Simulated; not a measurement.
### Question
Free-standing sheets of SnO, square layer and InSe, GaSe-type layer are relaxed with the unnamed program at the r²SCAN+D4 level (PAW), and their levels computed with HSE06. Aligned at the vacuum level, what band offsets and what type of junction result?

### Answer
SnO: VBM -6.12, CBM -2.13 eV; InSe: VBM -6.48, CBM -4.11 eV. Valence offset 0.36 eV (SnO higher), conduction offset 1.98 eV (InSe lower): type II (staggered).

Natural alignment of Kohn–Sham levels: no interface dipole, strain or quasiparticle shift.

All cells were relaxed under the symmetry of their starts (and spin orders); stability against distortions was not tested throughout. Scalar-relativistic: spin–orbit coupling is off unless named, which matters more the heavier the elements.

Potentials: the later of the program's two PAW sets.

Edges and masses are those of Kohn–Sham bands, whose gap is no quasiparticle gap.
